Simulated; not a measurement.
This cell of ZrSi2 (C49 type, space group Cmcm) is off equilibrium:

```yaml
crystal:
  lattice:
    - [1.85222, -7.39608, 0.00000]
    - [1.85222, 7.39608, 0.00000]
    - [0.00000, 0.00000, 3.67894]
  atoms:
    - { symbol: Si, position: [0.98625, 0.09257, 0.75000] }
    - { symbol: Si, position: [0.05316, 0.94684, 0.25000] }
    - { symbol: Si, position: [0.24979, 0.75021, 0.75000] }
    - { symbol: Si, position: [0.75021, 0.24979, 0.25000] }
    - { symbol: Zr, position: [0.60537, 0.39463, 0.75000] }
    - { symbol: Zr, position: [0.39463, 0.60537, 0.25000] }
```

These are PBE (plane waves to 420 eV, PAW, scalar-relativistic) values and carry that method's errors. k mesh 10×10×10 (Γ-centred), Fermi-Dirac smearing 0.05 eV. The energy includes the smearing's −TS. Stress and pressure are positive under compression. With partly filled bands, energies and forces of such displacements shift with the k mesh and the smearing. Relaxed ZrSi2 has the space group of a phase filed in the COD or a table of measured cells, and wasn't matched to it further. ZrSi2 is run without spin polarisation. ZrSi2 was relaxed with its symmetry unable to fall.

Question: What forces act on the atoms (eV/Å, Cartesian)?

Answer: 
| atom | Fx | Fy | Fz |
|---|---|---|---|
| Si1 | -1.331 | -0.093 | 0.000 |
| Si2 | 0.062 | 0.045 | 0.000 |
| Si3 | -0.010 | 0.018 | 0.000 |
| Si4 | 0.038 | -0.014 | 0.000 |
| Zr5 | 0.168 | -0.039 | 0.000 |
| Zr6 | 1.074 | 0.082 | 0.000 |

Question: Give the stress tensor in GPa and the pressure.

Answer: 
```
    0.2      0.6      0.0
    0.6      0.2      0.0
    0.0      0.0      0.6
```
The pressure, a third of the trace, is 0.3 GPa.

Question: In it atom 1 sits (0.146, 0.000, 0.000) Å away from its relaxed site. What is its energy relative to the relaxed cell?

Answer: 97 meV/cell.

(A displaced cell: forces are minus the slopes of the energy, force constants its curvatures, and phonons follow from these.)
